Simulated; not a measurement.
A starting guess for TiSi$_{2}$ in its metastable C49 structure (the stable phase is C54):

```xyz
6
Lattice="1.7760 -7.0086 0.0000 1.7760 7.0086 0.0000 0.0000 0.0000 3.4948" Properties=species:S:1:pos:R:3 pbc="T T T"
Si     1.7760    -6.1536     2.6211
Si     1.7760     6.1536     0.8737
Si     1.7760     3.5043     2.6211
Si     1.7760    -3.5043     0.8737
Ti     1.7760    -1.4578     2.6211
Ti     1.7760     1.4578     0.8737
```

Problem. What pressure and largest force component does the unnamed program at the PBEsol level (PAW) find here?

Solution. -4.1 GPa and 0.41 eV/Å.

Problem. Cell and atoms are relaxed under the start's symmetry. What changes?

Solution. The volume shrinks by 4.2 % and the energy changes by -27 meV/atom; space group Cmcm. Structure at the end of this first relaxation, on a coarse k-mesh:
```xyz
6
Lattice="1.7588 -6.6613 0.0000 1.7588 6.6613 0.0000 0.0000 0.0000 3.5585" Properties=species:S:1:pos:R:3 pbc="T T T"
Si     1.7588    -5.8594     2.6688
Si     1.7588     5.8594     0.8896
Si     1.7588     3.3235     2.6688
Si     1.7588    -3.3235     0.8896
Ti     1.7588    -1.3630     2.6688
Ti     1.7588     1.3630     0.8896
```

The cell was relaxed with PBEsol under the symmetry of its start. No spin polarisation was allowed.

Potentials: the later of the program's two PAW sets.
